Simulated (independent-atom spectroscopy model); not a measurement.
# X-ray reflectivity of Ru / Al₂O₃

Calculated: specular X-ray reflectivity by Parratt recursion with Névot-Croce roughness and Henke factors; no beam divergence or background; θ is the grazing angle of incidence, not 2θ. Photon energy 6930.3 eV; layers from the top.

```
layer  density (g/cm³)  thickness (nm)  roughness of its top (nm)
   Ru            10.83            1.97                       0.25
Al₂O₃             3.95       substrate                       0.36
```

(θ (°), log₁₀ R): (0.100, -0.02), (0.150, -0.03), (0.200, -0.04), (0.250, -0.05), (0.300, -0.08), (0.350, -0.42), (0.400, -0.74), (0.450, -0.93), (0.500, -1.08), (0.550, -1.21), (0.600, -1.32), (0.650, -1.42), (0.700, -1.51), (0.750, -1.60), (0.800, -1.68), (0.850, -1.76), (0.900, -1.84), (0.950, -1.91), (1.000, -1.98), (1.050, -2.06), (1.100, -2.13), (1.150, -2.20), (1.200, -2.27), (1.250, -2.34), (1.300, -2.42), (1.350, -2.49), (1.400, -2.56), (1.450, -2.64), (1.500, -2.71), (1.550, -2.79), (1.600, -2.86), (1.650, -2.94), (1.700, -3.02), (1.750, -3.11), (1.800, -3.19), (1.850, -3.28), (1.900, -3.36), (1.950, -3.45), (2.000, -3.55), (2.050, -3.64), (2.100, -3.74), (2.150, -3.84), (2.200, -3.94), (2.250, -4.05), (2.300, -4.15), (2.350, -4.26), (2.400, -4.37), (2.450, -4.47), (2.500, -4.56), (2.550, -4.64), (2.600, -4.71), (2.650, -4.76), (2.700, -4.80), (2.750, -4.82), (2.800, -4.83), (2.850, -4.83), (2.900, -4.83), (2.950, -4.82), (3.000, -4.81), (3.050, -4.80)

The reflectivity stays below one half from 0.35° on. Away from its ends the grid shows 1 minimum deeper than 0.02 in log₁₀ R, and log₁₀ R is -4.8 at 3.05°.
